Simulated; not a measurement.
AlCo3B:
```yaml
crystal:
  lattice:
    - [3.74424, 0.00000, 0.00000]
    - [0.00000, 3.74424, 0.00000]
    - [0.00000, 0.00000, 3.74424]
  atoms:
    - { symbol: Al, position: [0.00000, 0.00000, 0.00000] }
    - { symbol: Co, position: [0.00000, 0.50000, 0.50000] }
    - { symbol: Co, position: [0.50000, 0.00000, 0.50000] }
    - { symbol: Co, position: [0.50000, 0.50000, 0.00000] }
    - { symbol: B, position: [0.50000, 0.50000, 0.50000] }
```
The run is spin-polarised; directions of the spins, atom by atom: 0 ↑ ↑ ↑ 0.

Relaxed with r²SCAN. Special points in fractions of this cell's reciprocal vectors: Γ (0.000, 0.000, 0.000); X (0.000, 0.500, 0.000); M (0.500, 0.500, 0.000); R (0.500, 0.500, 0.500).

Q: List the band energies nearest the Fermi level at these points for the unnamed program at the r²SCAN level (PAW).

A: In eV from the Fermi level; about four levels below and three above (degenerate sets whole), none deeper than 8.9 eV; points with the same levels are listed once.

```tsv
k	below	above
Γ ↑	-0.88 -0.71 -0.71 -0.71	4.73 5.24 5.24 5.24
X ↑	-1.51 -1.51 -1.43 -0.71	1.60 1.60 4.40
M ↑	-0.94 -0.61 -0.13 -0.13	3.57 7.13 7.13
R ↑	-1.03 -1.03 -0.88 -0.88 -0.88	2.10 2.10 2.10
Γ ↓	-0.93 -0.93 -0.93 -0.84 -0.84	0.80 0.80 0.80
X ↓	-0.95 -0.68 -0.68 -0.68	0.44 0.80 2.29 2.29
M ↓	-0.56 -0.37 -0.20 -0.02	1.41 1.41 4.21
R ↓	-1.03 -1.03 -1.03 -0.66 -0.66	0.91 0.91 0.91
```

Space group Pm-3m (anti-perovskite). The start of the workflow was typed in or built on a structure type; neither database checked (COD, Materials Project) lists it. Whether it is the stable phase at ambient conditions was not checked. The cell was relaxed with r²SCAN under the symmetry of its start; whether a distortion lowers the energy is not shown. The state shown is ferromagnetic. Of the 4 collinear orders compared, an antiferromagnetic one in a doubled cell, q = (0 0 1)/2, came out slightly lower in energy, so these are not the levels of the lowest state found. The volume moved by -15 % from the start of the relaxation. Other orbital occupations within this spin state were not tried.

Potentials: the later of the program's two PAW sets.
